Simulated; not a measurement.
In2Ge2O7 in space group C2/m (No. 12; Pearson symbol mS22) under volume change, r²SCAN (plane waves, PAW), shape and atoms relaxed at each volume.

```json
[
 {"V (Å³/atom)": "11.807", "E − E(relaxed) (meV/atom)": "52.0", "P (GPa)": "14.63", "gap on the k-mesh (eV)": "3.24"},
 {"V (Å³/atom)": "12.197", "E − E(relaxed) (meV/atom)": "22.7", "P (GPa)": "9.54", "gap on the k-mesh (eV)": "3.16"},
 {"V (Å³/atom)": "12.586", "E − E(relaxed) (meV/atom)": "5.5", "P (GPa)": "4.61", "gap on the k-mesh (eV)": "2.98"},
 {"V (Å³/atom)": "12.975", "E − E(relaxed) (meV/atom)": "0.0", "P (GPa)": "0.00", "gap on the k-mesh (eV)": "2.75"},
 {"V (Å³/atom)": "13.364", "E − E(relaxed) (meV/atom)": "5.1", "P (GPa)": "-4.15", "gap on the k-mesh (eV)": "2.50"},
 {"V (Å³/atom)": "13.754", "E − E(relaxed) (meV/atom)": "19.8", "P (GPa)": "-7.80", "gap on the k-mesh (eV)": "2.25"},
 {"V (Å³/atom)": "14.143", "E − E(relaxed) (meV/atom)": "42.6", "P (GPa)": "-10.93", "gap on the k-mesh (eV)": "2.02"}
]
```

Problem. What does a third-order Birch–Murnaghan fit give for V₀, B₀ and B′?

Solution. V₀ = 12.98 Å³/atom, B₀ = 142 GPa, B′ = 2.1.

The first step of the workflow began from a Materials Project structure, measured or hypothetical; the Crystallography Open Database files this formula in space group No. 12, but the cells were not matched. Its standing as an ambient phase is unchecked. The r²SCAN relaxation kept the symmetry of its start; whether a distortion lowers the energy is not shown. Scalar-relativistic: spin–orbit coupling is off unless named, which matters more the heavier the elements.

Potentials: the later of the program's two PAW sets.
